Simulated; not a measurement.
# How far is this TePt from the hull?

Theory: DFT PBE, scalar-relativistic, plane waves, PAW. All cells share a 420 eV cutoff and Γ-centred k meshes spaced at most about 0.3 Å⁻¹ (about 0.25 or finer for metals, 2π included). No spin polarisation.

The zero of energy is the elements' standard structures at the same level; no fitted shifts are applied.

Temperature and zero-point effects are left out. No dispersion correction is applied, so the spacing and binding between layers, chains or molecules are poorly described (R-3m), and this can change margins and order among such cells. Spin–orbit coupling, which can matter for Pt and Te, is left out. The reference form of Te is held partly by dispersion forces, which this level lacks.

The competitors are the elements and 4 reference phases of this chemical system (from databases or known types: Te2Pt, Te3Pt2, Te4Pt3, TePt), relaxed at the same level; other known phases may be missing.

The candidate was reached from: thin slice cut from a crystal along (001). The sheet is periodic along a and b; c holds vacuum.

```yaml
crystal:
  periodic: [true, true, false]
  lattice:
    - [4.08337, 0.00000, 0.00000]
    - [-2.04169, 3.53630, 0.00000]
    - [0.00000, 0.00000, 26.23794]
  atoms:
    - { symbol: Te, position: [0.66667, 0.33333, 0.32358] }
    - { symbol: Pt, position: [0.00000, 0.00000, 0.28623] }
```

Problem. Where does it stand against these competitors?

Solution. Not the lowest form: another structure of the same formula lies lower. Its formation energy is 0.272 eV/atom. The lowest competing phase at this composition is this:

| phase | space group | source | share of atoms | ΔE_f (eV/atom) |
| --- | --- | --- | --- | --- |
| TePt | R-3m (No. 166) | Materials Project | 1.0000 | -0.334 |

The candidate lies 0.61 eV/atom above this phase. The rivals are bulk phases, so the margin includes the cost of making a free sheet.
